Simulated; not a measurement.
Question: GaAs (wurtzite, space group No. 186) is relaxed with plane-wave PAW HSE06. What lattice parameters of the conventional cell result?

Answer: a = 4.007 Å, c = 6.599 Å.

Question: Give the free coordinates with the occupied sites.

Answer: In one choice of origin and axes:

```tsv
atom	site	symmetry	x	y	z
Ga	2b	3m.	0.3333	0.6667	0.4996
As	2b	3m.	0.3333	0.6667	0.1256
```

Question: Is it a metal or does it have a gap at this level?

Answer: A gap of 1.29 eV, direct.

Space group P6_3mc (wurtzite). A made-up cell: these elements were put on the sites of a structure type; the Crystallography Open Database copy checked does not list it. It is not the phase usual at ambient conditions (space group No. 216). The HSE06 relaxation kept the symmetry of its start; whether a distortion lowers the energy is not shown. The hybrid was solved on a coarse mesh, the path and, where they were found, the r²SCAN edge points; its band edges are the extreme levels among these. Spin–orbit coupling is left out wherever it is not named.

Potentials: the later of the program's two PAW sets.
